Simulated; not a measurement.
Relaxed-ion elastic tensor of MoSe (CsCl type, Pm-3m) in GPa (Voigt order), PBEsol in a plane-wave PAW code; density 9.68 g/cm³, 15.00 Å³ per atom.

```
402  105  105  0.0  0.0  0.0
105  402  105  0.0  0.0  0.0
105  105  402  0.0  0.0  0.0
0.0  0.0  0.0  121  0.0  0.0
0.0  0.0  0.0  0.0  121  0.0
0.0  0.0  0.0  0.0  0.0  121
```

Task: Is the crystal mechanically stable?

Result: Yes: the smallest eigenvalue of C is 121 GPa.

Task: Work out the Voigt, Reuss and Hill averages.

Result: K_V = 204, K_R = 204, K_H = 204; G_V = 132, G_R = 130, G_H = 131 GPa.

Task: Give Young's modulus, Poisson's ratio, Pugh's ratio and the universal anisotropy index.

Result: E = 9KG/(3K + G) = 324 GPa; ν = 0.24; K/G = 1.56 (brittle by the Pugh limit of 1.75); A_U = 5G_V/G_R + K_V/K_R − 6 = 0.05.

Task: Estimate the sound speeds and the Debye temperature.

Result: v_l = √((K + 4G/3)/ρ) = 6250 m/s, v_t = √(G/ρ) = 3680 m/s, mean 4080 m/s; Θ = (h/k)(3n/4πV)^(1/3) v_m = 492 K.

Task: Give the Zener ratio and Young's modulus along [100], [110] and [111].

Result: A = 2C44/(C11 − C12) = 0.81; 1/E = S11 − 2(S11 − S12 − S44/2)Γ with Γ = 0, 1/4, 1/3 gives 358, 314, 302 GPa.

Task: Solve the Christoffel equation for the three sound speeds along [100], [110], [111].

Result: Eigenvalues of C_ijkl n_j n_l equal ρv². In km/s, slowest first: [100] 3.53, 3.53, 6.44; [110] 3.53, 3.91, 6.21; [111] 3.79, 3.79, 6.14.

The cell is a constructed one: a structure type filled with these elements; neither database checked (COD, Materials Project) lists it. Its standing as an ambient phase is unchecked. The PBEsol relaxation kept the symmetry of its start; whether a distortion lowers the energy is not shown. No spin polarisation was allowed. As this level gives no gap, shear constants depend on the k-mesh and smearing (Fermi–Dirac, 0.1 eV here).

Potentials: the earlier of the program's two PAW sets. The files were generated under PBE; for other functionals the program regenerates the frozen cores, and for LDA and PBEsol the local potential too.
